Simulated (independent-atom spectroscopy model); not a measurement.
## Simulated characterisation of GdCoC₂

Density 8.135 g/cm³ (from a DFT-relaxed cell); formula mass 240 g/mol; mass fractions Gd 65.5 %, Co 24.5 %, C 10.0 %.

**Photon attenuation.** Calculated by the mixture rule from the Elam, Ravel and Sieber tables (narrow beam).

```
hν (keV)  μ/ρ (cm²/g)  half-value layer (mm)  photo (%)  coherent (%)  incoherent (%)
   8.048        341.4                0.00250       99.0           0.9             0.0
      15        76.41                 0.0112       97.7           2.2             0.1
      20        35.47                 0.0240       96.3           3.4             0.3
    89.4        2.867                  0.297       91.6           4.4             4.0
     150       0.7833                   1.09       79.9           6.4            13.7
     152       0.7591                   1.12       79.4           6.5            14.1
     200       0.4109                   2.07       68.3           7.2            24.4
     240       0.2862                   2.98       59.2           7.4            33.3
     356       0.1526                   5.59       38.4           6.6            55.0
   661.7      0.08136                   10.5       15.6           3.7            80.7
```

**Electron-excited X-ray lines.** Line intensities are computed for a thin foil, without absorption or detector efficiency. Only a fixed set of main lines is modelled (Kα, Kβ; from Sc Lℓ, Lη, Lα, Lβ1-4,6,15, Lγ1-3; from Gd Mα and Mβ, which are rough), and Siegbahn partners within 80 eV are merged at their weighted mean. Lines under 0.5 % are left out.

Conditions: 80 keV beam, spectrum up to 10 keV.

| energy (keV) | assignment | relative intensity |
| --- | --- | --- |
| 0.277 | C Kα1,2 | 96.5 |
| 0.678 | Co Lℓ | 8.8 |
| 0.693 | Co Lη | 2.3 |
| 0.776 | Co Lα1,2 | 99.8 |
| 0.791 | Co Lβ1 | 28.5 |
| 0.866 | Co Lβ3,4 | 5.5 |
| 1.185 | Gd Mα1,2 | 64.7 |
| 1.217 | Gd Mβ | 25.8 |
| 5.362 | Gd Lℓ | 3.9 |
| 6.050 | Gd Lη | 1.1 |
| 6.054 | Gd Lα1,2 | 95.1 |
| 6.687 | Gd Lβ4 | 8.1 |
| 6.713 | Gd Lβ1 | 42.0 |
| 6.832 | Gd Lβ3 | 11.5 |
| 6.867 | Gd Lβ6 | 0.92 |
| 6.925 | Co Kα1,2 | 100.0 |
| 7.102 | Gd Lβ2,15 | 16.1 |
| 7.649 | Co Kβ1,3 | 13.5 |
| 7.790 | Gd Lγ1 | 7.4 |
| 8.098 | Gd Lγ2,3 | 4.8 |

**Photoelectron survey.** Simulated without chemical shifts from Dirac-Slater cross sections, dipole angular factors and TPP-2M paths; analyser transmission is flat. The TPP-2M gap parameter is set to 0, which shortens the paths if the solid is an insulator. Listed are full shells bound by more than 14 eV, with kinetic energy above 150 eV and area above 1 % of the strongest (a doublet is listed only if both partners pass the cuts on binding and kinetic energy, and then whole if its stronger partner passes 1 %); Auger lines and the 2s levels of N, O and F are left out, and shallow levels are bands in real solids.

Conditions: photon energy 1253.6 eV, 54.7° between source and analyser.

| binding energy (eV) | assignment | relative intensity |
| --- | --- | --- |
| 18.0 | C 2s | 1.1 |
| 20.0 | Gd 5p | 8.2 |
| 36.0 | Gd 5s | 2.8 |
| 58.9 | Co 3p3/2 | 13.8 |
| 59.9 | Co 3p1/2 | 7.1 |
| 101.0 | Co 3s | 7.9 |
| 142.6 | Gd 4d | 100.0 |
| 271.0 | Gd 4p3/2 | 31.3 |
| 284.2 | C 1s | 19.8 |
| 286.0 | Gd 4p1/2 | 13.5 |
| 378.6 | Gd 4s | 11.1 |
| 778.1 | Co 2p3/2 | 71.2 |
| 793.2 | Co 2p1/2 | 35.9 |
| 925.1 | Co 2s | 19.0 |
